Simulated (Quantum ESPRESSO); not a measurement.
## LuBrO (changed cell): field gradients at the nuclei

```yaml
crystal:
  lattice:
    - [3.76315, 0.00000, 0.00000]
    - [0.00000, 3.76315, 0.00000]
    - [0.00000, 0.00000, 8.57138]
  atoms:
    - { symbol: Lu, position: [0.00000, 0.50000, 0.36382] }
    - { symbol: Lu, position: [0.50000, 0.00000, 0.63618] }
    - { symbol: Br, position: [0.50000, 0.00000, 0.17150] }
    - { symbol: Br, position: [0.00000, 0.50000, 0.82850] }
    - { symbol: O, position: [0.00000, 0.00000, 0.50000] }
    - { symbol: O, position: [0.50000, 0.50000, 0.50000] }
```
The cell was made here from a computed Materials Project entry: strained by -2 % along the unique axis and by +1 % across it, atoms relaxed (PBE without dispersion, pw.x of a modified build of Quantum ESPRESSO, symmetry kept). The parent is LuBrO in P4/nmm; whether this form has been observed was not checked. Stability against distortions was not tested. The layers lie 2.9 Å apart; this gap hangs on dispersion, and neither it nor the stacking was checked against the measured crystal. The run has no spin polarisation.

Convention: |Vzz| is the largest principal value, η_Q = (Vxx − Vyy)/Vzz, |C_Q| = |eQVzz/h|. Cores are frozen. Against all-electron runs on small test molecules, this scheme's |Vzz| missed by −5 % on Br, −2 to +6 % on O. Lu had no test against all-electron runs. Spin–orbit coupling is left out, a limit on Lu. Static lattice: thermal averaging is not included.

Quadrupole moments taken as inputs (sizes, barn, from the tables of PySCF and pymatgen): ¹⁷⁵Lu 3.49, ⁷⁹Br 0.313, ¹⁷O 0.0256.

**Question.** What do the calculations give at each independent site (field gradients by PBE PAW (JTH datasets; density from pw.x of Quantum ESPRESSO, gradients reconstructed from it by a script), 22.5 Ha, k-mesh 6×6×3 through Γ)?

**Answer.** 
```json
[
 {"site": "Lu (atoms 1, 2)", "site symmetry": "4mm", "Vzz (10²¹ V/m²)": "16.06", "η_Q": "0.00", "∣C_Q∣ (MHz)": "1350 (¹⁷⁵Lu)"},
 {"site": "Br (atoms 3, 4)", "site symmetry": "4mm", "Vzz (10²¹ V/m²)": "-8.24", "η_Q": "0.00", "∣C_Q∣ (MHz)": "62.4 (⁷⁹Br)"},
 {"site": "O (atoms 5, 6)", "site symmetry": "-4m2", "Vzz (10²¹ V/m²)": "1.81", "η_Q": "0.00", "∣C_Q∣ (MHz)": "1.12 (¹⁷O)"}
]
```
